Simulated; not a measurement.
Al3GaN4:
```yaml
crystal:
  lattice:
    - [3.13003, 0.00000, 0.00000]
    - [-1.56502, 2.71069, 0.00000]
    - [0.00000, 0.00000, 10.08187]
  atoms:
    - { symbol: Ga, position: [0.33333, 0.66667, 0.00566] }
    - { symbol: N, position: [0.33333, 0.66667, 0.20052] }
    - { symbol: Al, position: [0.66667, 0.33333, 0.25788] }
    - { symbol: N, position: [0.66667, 0.33333, 0.44644] }
    - { symbol: Al, position: [0.33333, 0.66667, 0.50476] }
    - { symbol: N, position: [0.33333, 0.66667, 0.69320] }
    - { symbol: Al, position: [0.66667, 0.33333, 0.75127] }
    - { symbol: N, position: [0.66667, 0.33333, 0.93981] }
```

x, y and z are the axes in which the lattice vectors are written.

Problem. Give the proper piezoelectric stress tensor with relaxed ions from PBEsol in a plane-wave PAW code.

Solution. In C/m², rows x, y, z, Voigt columns; mesh uncertainty up to 0.00.
```
 0.00   0.00   0.00   0.00  -0.34  -0.02
-0.02   0.02   0.00  -0.34   0.00   0.00
-0.59  -0.59   1.36   0.00   0.00   0.00
```

The elastic tensor of the same run (GPa):

```tsv
	1	2	3	4	5	6
1	370	134	102	-1.3	0.0	0.0
2	134	370	102	1.3	0.0	0.0
3	102	102	368	0.0	0.0	0.0
4	-1.3	1.3	0.0	104	0.0	0.0
5	0.0	0.0	0.0	0.0	104	-1.3
6	0.0	0.0	0.0	0.0	-1.3	118
```

Problem. Convert to strain constants d = e·S.

Solution. In pC/N:
```
 0.0   0.0   0.0   0.0  -3.3  -0.2
-0.1   0.1   0.0  -3.3   0.0   0.0
-2.2  -2.2   4.9   0.0   0.0   0.0
```

Space group P3m1. The start of the workflow was typed in or built on a structure type; neither database checked (COD, Materials Project) lists it. Its standing as an ambient phase is unchecked. The cell was relaxed with PBEsol under the symmetry of its start; its stability against distortions is not shown here. Signs of piezoelectric constants follow the polarity of the cell as given.

Potentials: the earlier of the program's two PAW sets. The files were generated under PBE; for other functionals the program regenerates the frozen cores, and for LDA and PBEsol the local potential too.
